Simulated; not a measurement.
In r²SCAN in a plane-wave PAW code, SiMo$_{2}$C in the hexagonal phase (P6_3/mmc; Si on 2d, Mo on 4f, C on 2a) relaxes to a = 3.106 Å, c = 12.261 Å. Si has 6 nearest neighbours from 2.63 Å (trigonal prismatic); C has 6 nearest neighbours from 2.13 Å (octahedral). Its formation energy from the elements is -0.098 eV/atom, with no fitted shifts.

Electronic character: metallic (no gap). Gap from r²SCAN with spin–orbit coupling: none (metallic).

The bulk modulus is 231 GPa. The relaxed-ion elastic constants in GPa are C11 = 320, C12 = 155, C13 = 211, C33 = 348, C44 = 142. The elastic constants imply a Debye temperature near 504 K. Bader charges are Si -0.41, Mo +0.94, C -1.47 e.

The start of the workflow was typed in or built on a structure type; neither database checked (COD, Materials Project) lists it. Its standing as an ambient phase is unchecked. Symmetry was held in the r²SCAN relaxation; whether a distortion lowers the energy is not shown. No spin polarisation was allowed. As this level gives no gap, shear constants depend on the k-mesh and smearing (Fermi–Dirac, 0.1 eV here). The references are the lowest solids computed at this level, not always the standard phases. Spin–orbit coupling is left out wherever it is not named.

Potentials: the earlier of the program's two PAW sets. The files were generated under PBE; for other functionals the program regenerates the frozen cores, and for LDA and PBEsol the local potential too.
